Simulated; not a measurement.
AlP:
```cif
data_Al2P2
_chemical_formula_sum 'Al2 P2'
_space_group_name_H-M_alt 'P 1'
_space_group_IT_number 1
_cell_length_a 3.57030
_cell_length_b 3.57030
_cell_length_c 5.75672
_cell_angle_alpha 90.000
_cell_angle_beta 90.000
_cell_angle_gamma 120.000
loop_
_space_group_symop_operation_xyz
  'x, y, z'
loop_
_atom_site_label
_atom_site_type_symbol
_atom_site_fract_x
_atom_site_fract_y
_atom_site_fract_z
_atom_site_occupancy
Al1 Al 0.00000 0.00000 0.00000 1
Al2 Al 0.00000 0.00000 0.50000 1
P1 P 0.33333 0.66667 0.25000 1
P2 P 0.66667 0.33333 0.75000 1
```

Relaxed with PBEsol.

### Question
Decompose the optical modes at the zone centre into irreducible representations, and say which are infrared and Raman allowed.

### Answer
Point group 6/mmm: Γ_opt = A2u + B1g + B2u + E1u + E2g + E2u. Infrared: A2u, E1u. Raman: E2g.

### Question
Assign frequencies (DFPT, DFT-PBEsol with PAW potentials).

### Answer
E2u 190, A2u 241, E2g 262, B1g 313, E1u 324, B2u 423 cm⁻¹.

Subscripts of B labels follow the axes of the standard setting.

Space group P6_3/mmc (NiAs type). The start of the workflow was typed in or built on a structure type; neither database checked (COD, Materials Project) lists it. It is not the phase usual at ambient conditions (space group No. 216). The cell was relaxed with PBEsol under the symmetry of its start; of distortions, only those at the zone centre were tested. As this level gives no gap, phonon frequencies hold no LO–TO term and depend on the k-mesh and smearing (Fermi–Dirac, 0.1 eV here).

Potentials: the earlier of the program's two PAW sets. The files were generated under PBE; for other functionals the program regenerates the frozen cores, and for LDA and PBEsol the local potential too.
